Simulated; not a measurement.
# Stress against strain in Ir

```xyz
1
Lattice="0.0000 1.9197 1.9197 1.9197 0.0000 1.9197 1.9197 1.9197 0.0000" Properties=species:S:1:pos:R:3 pbc="T T T"
Ir    0.0000    0.0000    0.0000
```

The geometry is COD entry 9008470, unchecked; take it as a test cell.

Spin–orbit coupling is left out, though it moves levels of the heavy atoms by tenths of an eV or more.

Theory: DFT, PBEsol, all-electron LAPW, scalar-relativistic.

Settings: a Γ-centred 15×15×15 k mesh, Fermi–Dirac smearing of 0.05 eV, basis error target 0.5 meV/atom, no spin polarisation.

The strain is applied along the Cartesian axes of the cell as listed (the other components stay zero). Fractional coordinates are held (clamped ions).

σ is the change of stress from the unstrained cell, whose pressure is -2.83 GPa (positive in compression); in σ tension is positive, so slopes are stress–strain coefficients at that pressure. In a metal the k mesh adds noise.

Only quantities that a quadratic follows smoothly over the whole series are listed; rougher ones are left out.

```tsv
εzz	σzz (GPa)	σxx (GPa)
-0.0300	-20.86	-8.29
-0.0200	-13.51	-5.27
-0.0100	-6.55	-2.52
0.0000	0.00	0.00
0.0200	11.87	4.46
0.0300	17.22	6.42
```

(1) Fit the series and read off the stiffness at zero strain.

(2) One run, at εzz = 0.0100, is withheld. Predict its row.

Answers

(1) Least-squares fits y = p0 + p1 x + p2 x² to the rows give σzz (GPa): p1 = 635, p2 = -2000; σxx (GPa): p1 = 245, p2 = -1100. So C11 = 635 GPa and C12 = 245 GPa, which gives B = (C11 + 2 C12)/3 = 375 GPa.

(2) The fits give 6.14, 2.36; the run gave 6.14, 2.32.

Timing: 7 timed runs behind this needed 15 to 47 s of wall time each (median 42 s), on one thread of Arm Neoverse V1 or Intel Xeon Platinum 8488C (Sapphire Rapids). Launch command: `dft run input.yaml --threads 1 --pin off --max-ram 3072MiB --backend cpu --events-out ev --progress --plain --runs-dir out`. The hosts were shared, and the program was a development build.
